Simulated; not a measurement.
## How far is this CsLiO₅ from the hull?

These are results of DFT PBE, scalar-relativistic, plane waves, PAW, not measurements. Settings: cutoff 420 eV, Γ-centred meshes spaced at most about 0.3 Å⁻¹, and about 0.25 Å⁻¹ or finer for metals (2π included), Gaussian smearing. Spin is collinear in cells that carry moments; the others ran without spin or lost their moments.

Energies over the elements count from the elements' standard structures at the same level (O₂ as a molecule), with no fitted energy shifts.

These are static total energies at zero pressure. The magnetic state reached may not be the lowest.

The competitors are the elements and 10 reference phases of this chemical system (from databases or known types, among them Cs2O, Cs3O, Cs4O3, Cs7O, CsO, CsO2, Li2O, LiO), relaxed at the same level; some compounds that the Crystallography Open Database lists (Cs11O3, LiO3) aren't among them, so the margin is a lower bound.

The candidate was reached from: AgPPd5 type (P4/mmm).

```yaml
crystal:
  lattice:
    - [4.26006, 0.00000, 0.00000]
    - [0.00000, 4.26006, 0.00000]
    - [0.00000, 0.00000, 6.53079]
  atoms:
    - { symbol: Cs, position: [0.50000, 0.50000, 0.00000] }
    - { symbol: Li, position: [0.00000, 0.00000, 0.50000] }
    - { symbol: O, position: [0.00000, 0.00000, 0.00000] }
    - { symbol: O, position: [0.50000, 0.00000, 0.59961] }
    - { symbol: O, position: [0.00000, 0.50000, 0.59961] }
    - { symbol: O, position: [0.50000, 0.00000, 0.40039] }
    - { symbol: O, position: [0.00000, 0.50000, 0.40039] }
```

**Question.** Into what would it decompose?

**Answer.** Its formation energy is -0.498 eV/atom. The lowest competing mixture at this composition is this:

```json
{"phase": "O₂ gas", "space group": "-", "source": "element", "share of atoms": "0.2857", "ΔE_f (eV/atom)": "0.000"}
{"phase": "CsO2", "space group": "I4/mmm (No. 139)", "source": "COD", "share of atoms": "0.4286", "ΔE_f (eV/atom)": "-0.866"}
{"phase": "LiO", "space group": "P6_3/mmc (No. 194)", "source": "COD", "share of atoms": "0.2857", "ΔE_f (eV/atom)": "-1.409"}
```

The mixture lies at -0.774 eV/atom, and the candidate lies at least 0.28 eV/atom above it. The candidate matches no cell in the subsets of the Crystallography Open Database and the Materials Project at hand. Such a cell could exist only far from equilibrium. It holds O–O pairs (shortest 1.30 Å, as in superoxide). It carries parallel moments up to 0.6 μB.
